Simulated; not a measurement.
LuGePd: what a change of basis.ecutwfc, scf.max_iter does

Level of theory: PBE, no spin polarisation, scalar-relativistic; plane waves to 420 eV (PAW set soft_2), k-mesh 8×8×6. These are the settings of the reference run.

Cell:

```
CELL_PARAMETERS angstrom
5.18020 -2.15843 0.28638
5.18020 2.15843 0.28638
-4.88896 0.00000 4.85525
ATOMIC_POSITIONS crystal
Ge 0.15853 0.15853 0.10201
Ge 0.84147 0.84147 0.89799
Lu 0.45169 0.45169 0.69116
Lu 0.54831 0.54831 0.30884
Pd 0.82316 0.82316 0.27365
Pd 0.17684 0.17684 0.72635
```

The reference run of this cell is solved again as a single point with these keys changed:

| key | reference run | changed run |
| --- | --- | --- |
| basis.ecutwfc | 420 | 40 Ry/bohr |
| scf.max_iter | not typed | 50 |

Question: Does this change matter?

Answer: It is refused before the calculation starts. Message: Error: YAML parse error: error: line 14 column 12: unknown unit factor `Ry/bohr`
  --> <input>:14:12
   |
12 |     - { symbol: Pd, position: [0.1768443726, 0.1768443726, 0.7263472666] }
13 | basis:
14 |   ecutwfc: "40 Ry/bohr"
   |            ^ unknown unit factor `Ry/bohr`
15 | kpoints:
16 |   mp_grid: { grid: [8, 8, 6] }
   |
